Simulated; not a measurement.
Ag2O:
```
CELL_PARAMETERS angstrom
      4.79040     0.00000     0.00000
      0.00000     4.79040     0.00000
      0.00000     0.00000     4.79040
ATOMIC_POSITIONS crystal
  Ag 0.75000 0.75000 0.75000
  Ag 0.75000 0.25000 0.25000
  Ag 0.25000 0.25000 0.75000
  Ag 0.25000 0.75000 0.25000
  O  0.00000 0.00000 0.00000
  O  0.50000 0.50000 0.50000
```

Relaxed with HSE06 in a plane-wave PAW code. Indices refer to the conventional cell of Pn-3m, a = b = c = 4.790 Å, α = β = γ = 90.00°.

**Question.** Simulate the powder diffraction pattern (Cu Kα1, λ = 1.54056 Å; lines above 1 %) up to 2θ = 90°.

**Answer.** Simulated powder pattern, Cu Kα1, λ = 1.54056 Å (kinematic, ideal powder, no thermal factors, no anomalous dispersion; the 30 strongest lines at most, above 1 %, up to 2θ = 90°):

```
2θ (°)  d (Å)  I/Imax (%)    hkl
------  -----  ----------  -----
26.29   3.387         1.6  (110)
32.34   2.766         100  (111)
37.52   2.395          43  (200)
54.10   1.694          37  (220)
64.46   1.444          38  (311)
67.70   1.383         9.6  (222)
80.06   1.198         5.5  (400)
89.00   1.099          16  (331)
```

The HSE06 relaxation kept the symmetry of its start. No spin polarisation was allowed.

Potentials: the later of the program's two PAW sets.
